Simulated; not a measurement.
LiNbO₃ in space group R-3c (No. 167; Li on 6a, Nb on 6b, O on 18e) at seven volumes, plane-wave PAW r²SCAN, shape and atoms relaxed at each. One row is withheld.

```tsv
V (Å³/atom)	P (GPa)	gap on the k-mesh (eV)
9.665	18.85	3.21
9.984	11.49	3.16
10.302	5.25	3.09
10.621	0.02	2.98
10.940	-4.38	2.88
11.258	-7.97	2.78
11.577	?	?
```

**Question.** Fit the shown pressures and predict the withheld one.

**Answer.** P = (3/2)B₀(x^(7/2) − x^(5/2))[1 + (3/4)(B′ − 4)(x − 1)] with x = (V₀/V)^(2/3). Least squares on the six rows gives V₀ = 10.623 Å³/atom, B₀ = 159 GPa, B′ = 4.85. At V = 11.577, x = 0.9443 and P = -11.11 GPa. The run itself gave -10.99 GPa.

**Question.** Do the same for the gap.

**Answer.** A parabola in y = ln(V/V₀) gives E_g = 2.99 + (-3.2)y + (-9)y² eV; at y = 0.0860 that is 2.65 eV. The run gave 2.68 eV.

The workflow started from a Materials Project entry (that database holds measured and hypothetical structures alike); the Crystallography Open Database files this formula in space group No. 167, but the cells were not matched. It is not the phase usual at ambient conditions (space group No. 161). The r²SCAN relaxation kept the symmetry of its start; its stability against distortions is not shown here. No spin polarisation was allowed. Spin–orbit coupling is left out wherever it is not named.

Potentials: the later of the program's two PAW sets.
